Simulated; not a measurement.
The relaxed structure here is a generated cell of Pt: the first start was made by a random draw of sites in a space group, and the end was not matched to a known phase here, so it may be hypothetical. Known forms of Pt include space group No. 225.

A relaxed structure of Pt. Level of theory: PBE (plane waves to 420 eV, PAW, scalar-relativistic).

```
CELL_PARAMETERS angstrom
      2.69037     0.00000     0.00000
     -1.34518     2.32993     0.00000
      0.00000     0.00000     2.68848
ATOMIC_POSITIONS crystal
  Pt 0.00000 0.00000 0.50000
```

Q: Determine the symmetry and give the standard cell with its independent sites.

A: Space group P6/mmm (No. 191); a = 2.6904 Å, b = 2.6904 Å, c = 2.6885 Å, α = 90.00°, β = 90.00°, γ = 120.00°

| atom | site | symmetry | x | y | z |
|---|---|---|---|---|---|
| Pt | 1b | 6/mmm | 0.0000 | 0.0000 | 0.5000 |

This is the AFLOW prototype A_hP1_191_a (A_f, as in Sn).

Q: Give the shortest distances between elements (the closest pairs, up to four, under 3.6 Å).

A: Pt–Pt 2.69 Å.

```yaml
volume_per_atom: 16.85 Å³
band_gap: no gap (metallic)
Density of states at the Fermi level: about 1.3 states/eV/atom (0.05 eV Fermi–Dirac broadening, 20×20×17 k-mesh)
```

No spin polarisation in the result.

The run could not lose the symmetry of its start: the end is stationary, and may be a saddle point rather than a minimum.
